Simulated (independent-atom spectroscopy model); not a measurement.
Ga₂O₃: electron backscattering and penetration

Material: Ga₂O₃, density 5.88 g/cm³ (nominal value). Monte Carlo simulation with 6000 electron tracks, free-atom Dirac elastic cross sections and the Joy-Luo stopping power; no straggling, secondaries or channelling.

Beam tilt 30° from the normal.

| beam (keV) | backscatter coefficient | mean exit energy / beam energy | depth holding 99 % of tracks (nm) | median deposition depth (nm) | radius holding 90 % of exits (nm) |
| --- | --- | --- | --- | --- | --- |
| 5 | 0.29 | 0.68 | 150 | 47 | 91 |
| 10 | 0.30 | 0.69 | 470 | 150 | 280 |
| 20 | 0.30 | 0.69 | 1500 | 470 | 910 |

Run: 0.97 s of CPU time on 1 thread of Intel(R) Xeon(R) Processor @ 2.60GHz (shared host), peak memory 0.87 GiB.
